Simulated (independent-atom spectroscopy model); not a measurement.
## X-ray fluorescence of Pr₃Ga₂Ni₂

Material: Pr₃Ga₂Ni₂, density 7.288 g/cm³ (from a DFT-relaxed cell). Calculated with the Sherman equation for a thick sample under monochromatic light: primary fluorescence only, ideal detector. Only a fixed set of main lines is modelled (Kα, Kβ; from Sc Lℓ, Lη, Lα, Lβ1-4,6,15, Lγ1-3; from Gd Mα and Mβ, which are rough), and Siegbahn partners within 80 eV are merged at their weighted mean. Lines under 1 keV or 0.3 % are left out.

Conditions: 59.54 keV photons, incidence 45°, take-off 45° from the surface.

| energy (keV) | assignment | relative intensity | depth (μm) |
| --- | --- | --- | --- |
| 5.031 | Pr Lα1,2 | 0.73 | 3.7 |
| 5.489 | Pr Lβ1 | 0.48 | 4.6 |
| 9.243 | Ga Kα1,2 | 0.35 | 4.2 |
| 35.550 | Pr Kα2 | 53.8 | 67 |
| 36.026 | Pr Kα1 | 100.0 | 68 |
| 40.653 | Pr Kβ3 | 11.9 | 80 |
| 40.748 | Pr Kβ1 | 23.1 | 80 |
| 41.767 | Pr Kβ2 | 7.9 | 82 |

The depth is the 1/e sampling depth of each line in this geometry.

No peak is listed for Ni: its lines are not excited, lie outside the range or fall under the cut.
